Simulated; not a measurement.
Crystals of one structure type (zinc blende) and one family of elements, relaxed and computed with PBE in a plane-wave PAW code.

```csv
crystal,V (Å³/atom),B₀ by P(V) fit (GPa)
BN,5.95,371
BP,11.76,162
BAs,13.90,131
GaP,20.86,76.6
AlAs,23.50,67.1
GaAs,23.70,60.2
InP,26.45,?
```

**Question.** Fit a straight line to ln B₀ against ln V and predict the withheld value.

**Answer.** Least squares on the 6 shown rows: ln B₀ = -1.28 × ln V + (8.218), with a scatter of 3 %. For InP this gives 56.0. The run itself gave 59.2, above the line by more than the typical scatter. GaAs, one of the fitted rows, lies at least as far below the line, so a miss of this size does not mark InP as a special case.

All cells were relaxed under the symmetry of their starts (and spin orders); stability against distortions was not tested throughout. Scalar-relativistic: spin–orbit coupling is off unless named, which matters more the heavier the elements.

Potentials: the later of the program's two PAW sets.
